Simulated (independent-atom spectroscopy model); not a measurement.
Calculated: angle-resolved photoelectron peak ratio of a uniform film on a substrate, with effective attenuation lengths from TPP-2M inelastic mean free paths (nominal band gaps) corrected for elastic scattering by the single-scattering albedo, Dirac-Hartree-Slater cross sections, magic-angle geometry in the dipole approximation. Angles are from the surface normal. Film CuO (5.56 g/cm³) on SiC (3.21 g/cm³), photon energy 9251.7 eV, peaks Cu 1s (film) and Si 1s (substrate).

Attenuation lengths: 0.591 nm for the film peak in the film, 9.32 nm for the substrate peak in the film and 11.2 nm in the substrate.

Question: The model is R = R∞·[1 − exp(−d/(L_f cos θ))]/exp(−d/(L_s cos θ)), with L_f and L_s the lengths of the film and substrate peaks in the film, and R∞ = 0.6217 the ratio of the two bulk signals. How thick is the film?

```tsv
emission angle (°)	film/substrate ratio
0	0.933
10	0.939
20	0.959
30	0.995
40	1.06
45	1.11
50	1.17
55	1.27
```

Answer: d = 3.8 nm. At normal emission 1 − exp(−d/L_f) = 0.998 and exp(−d/L_s) = 0.665, which gives R ≈ 0.933.
